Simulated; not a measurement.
Simulated powder pattern, Cu Kα, λ = 1.54184 Å (kinematic, ideal powder, no thermal factors, no anomalous dispersion; the 30 strongest lines at most, above 1 %, up to 2θ = 90°):

```csv
2θ (°),d (Å),I/Imax (%)
25.38,3.509,100
36.20,2.481,78
44.73,2.026,28
52.13,1.754,13
58.85,1.569,37
65.12,1.433,27
76.84,1.241,8.4
82.46,1.170,18
88.02,1.110,12
```

The pattern belongs to a structure relaxed with DFT-PBE with PAW potentials.

The compound is RbBr.

Question: Give the crystal system and the lattice parameters.

Answer: cubic, Fm-3m; a = 7.018 Å.

Symmetry was held in the PBE relaxation; phonons on a q-mesh show no instability.

Potentials: the later of the program's two PAW sets.
